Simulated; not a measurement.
Values for one crystal, relaxed and computed with DFT-PBEsol with PAW potentials; other levels are named.

| Property | Value |
|---|---|
| Volume per atom | 16.44 Å³ |
| Electronic character | metallic (no gap) |
| Debye temperature from the elastic constants | 434 K |
| Gap with spin–orbit coupling | none (metallic) |
| Hill bulk and shear moduli | 73.7 and 46.8 GPa |
| Pressure derivative B′ | 4.0 |
| Mechanical stability | stable (all eigenvalues of C positive) |

### Question
Pick the material that matches.
A) ZnGaNO, P3m1 (Ga on 1b, N on 1b, Zn on 1c, O on 1c)
B) VO2, C2/m (Pearson symbol mS24)
C) Mg3SnO, anti-perovskite
D) Ti3AlC, anti-perovskite

### Answer
C, Mg3SnO, anti-perovskite

Space group Pm-3m (anti-perovskite). The start of the workflow was typed in or built on a structure type; neither database checked (COD, Materials Project) lists it. Whether it is the stable phase at ambient conditions was not checked. The cell was relaxed with PBEsol under the symmetry of its start; of distortions, only those at the zone centre were tested. As this level gives no gap, shear constants depend on the k-mesh and smearing (Fermi–Dirac, 0.1 eV here). Scalar-relativistic: spin–orbit coupling is off unless named, which matters more the heavier the elements.

Potentials: the earlier of the program's two PAW sets. The files were generated under PBE; for other functionals the program regenerates the frozen cores, and for LDA and PBEsol the local potential too.
